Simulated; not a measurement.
Consider the following.

SiTe2:
```xyz
3
Lattice="1.8712 1.0803 6.6014 -1.8712 1.0803 6.6014 0.0000 -2.1607 6.6014" Properties=species:S:1:pos:R:3 pbc="T T T"
Si     0.0000     0.0000     0.0000
Te     0.0000     0.0000     4.9675
Te     0.0000     0.0000    14.8366
```

This is the PBE+D3(BJ)-relaxed structure.

Question: All from DFT-PBE+D3(BJ) with PAW potentials, unless another level is named. Predict the electronic character.

Answer: metallic (no gap).

Question: And the formation energy from the elements (no fitted shifts)?

Answer: 0.039 eV/atom.

Question: Next, the density of states at the Fermi level?

Answer: 0.59 states/eV per atom (mean over ±0.08 eV).

Space group R-3m. A made-up cell: these elements were put on the sites of a structure type; neither database checked (COD, Materials Project) lists it. COD files the formula under space group No. 164. Its standing as an ambient phase is unchecked. Symmetry was held in the PBE+D3(BJ) relaxation; its stability against distortions is not shown here. The references are the lowest solids computed at this level, not always the standard phases. Scalar-relativistic: spin–orbit coupling is off unless named, which matters more the heavier the elements.

Potentials: the earlier of the program's two PAW sets.
